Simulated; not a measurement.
SnSe (zinc blende, F-43m) at seven volumes, r²SCAN in a plane-wave PAW code, scaled uniformly. One row is withheld.

| V (Å³/atom) | P (GPa) |
|---|---|
| 34.632 | 3.63 |
| 35.773 | 2.29 |
| 36.915 | 1.07 |
| 38.057 | 0.00 |
| 39.199 | -0.94 |
| 40.340 | -1.76 |
| 41.482 | ? |

Task: Fit the shown pressures and predict the withheld one.

Result: Third-order Birch–Murnaghan: P = (3/2)B₀(x^(7/2) − x^(5/2))[1 + (3/4)(B′ − 4)(x − 1)] with x = (V₀/V)^(2/3). Least squares on the six rows gives V₀ = 38.065 Å³/atom, B₀ = 33.32 GPa, B′ = 3.10. At V = 41.482, x = 0.9443 and P = -2.50 GPa. The run itself gave -2.46 GPa.

The start of the workflow was typed in or built on a structure type; neither database checked (COD, Materials Project) lists it. It is not the phase usual at ambient conditions (space group No. 62). The cell was relaxed with r²SCAN under the symmetry of its start. At this level the phase is mechanically unstable. Spin–orbit coupling is left out wherever it is not named.

Potentials: the earlier of the program's two PAW sets. The files were generated under PBE; for other functionals the program regenerates the frozen cores, and for LDA and PBEsol the local potential too.
